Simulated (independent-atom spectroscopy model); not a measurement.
X-ray reflectivity of LiF / SiO₂

Model calculation of the specular X-ray reflectivity by Parratt recursion with Névot-Croce roughness and Henke factors; no beam divergence or background; θ is the grazing angle of incidence, not 2θ. Photon energy 10000 eV; layers from the top.

| layer | density (g/cm³) | thickness (nm) | roughness of its top (nm) |
| --- | --- | --- | --- |
| LiF | 2.44 | 2.02 | 0.67 |
| SiO₂ | 2.2 | substrate | 0.67 |

(θ (°), log₁₀ R): (0.100, 0.00), (0.150, -0.01), (0.200, -0.95), (0.250, -1.59), (0.300, -2.02), (0.350, -2.35), (0.400, -2.63), (0.450, -2.88), (0.500, -3.10), (0.550, -3.30), (0.600, -3.49), (0.650, -3.67), (0.700, -3.85), (0.750, -4.01), (0.800, -4.18), (0.850, -4.33), (0.900, -4.49), (0.950, -4.64), (1.000, -4.79), (1.050, -4.94), (1.100, -5.10), (1.150, -5.25), (1.200, -5.40), (1.250, -5.55), (1.300, -5.70), (1.350, -5.85), (1.400, -6.00), (1.450, -6.15), (1.500, -6.30), (1.550, -6.45), (1.600, -6.61), (1.650, -6.76), (1.700, -6.91), (1.750, -7.07), (1.800, -7.23), (1.850, -7.38), (1.900, -7.54), (1.950, -7.70), (2.000, -7.86), (2.050, -8.03)

The reflectivity stays below one half from 0.2° on. Away from its ends the grid shows no minima deeper than 0.02 in log₁₀ R, and log₁₀ R is -8.0 at 2.05°.
